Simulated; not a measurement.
Values for one crystal, relaxed and computed with DFT-PBE with PAW potentials; other levels are named.

| Quantity | Value |
|---|---|
| Volume per atom | 9.21 Å³ |
| Band gap | 0.94 eV (indirect) |
| Bulk modulus (Birch–Murnaghan fit) | 193 GPa |
| Direct gap at the conduction-band minimum | 1.12 eV |
| Electron effective mass | 0.90, 0.97, 0.97 mₑ (principal values) |
| Formation energy from the elements (no fitted shifts) | -0.61 eV/atom |
| Pressure derivative B′ | 4.5 |

Q: Pick the material that matches.
A. Al2O3, Pnma (Pearson symbol oP20)
B. MgH2, rutile
C. Te2Mo, P6_3/mmc (Te on 4f, Mo on 2c)
D. NiO, nearly rock salt

A: D, NiO, nearly rock salt

Space group R-3m (nearly rock salt). The cell lies within 0.08 Å of space group Fm-3m (rock salt), so the lower symmetry may be a remainder of the relaxation or due to the spin order. The cell was relaxed with PBE under the symmetry of its start, as lowered by the spin order. Magnetic state: antiferromagnetic, chosen from 3 collinear starts compared on coarse meshes (ties went to the first, and starts can fall back to one state), not a proven ground state. Textbook magnetic order: antiferromagnetic. No Hubbard U is applied. The references are the lowest solids computed at this level, not always the standard phases (solids in place of the gases).

Potentials: the later of the program's two PAW sets.
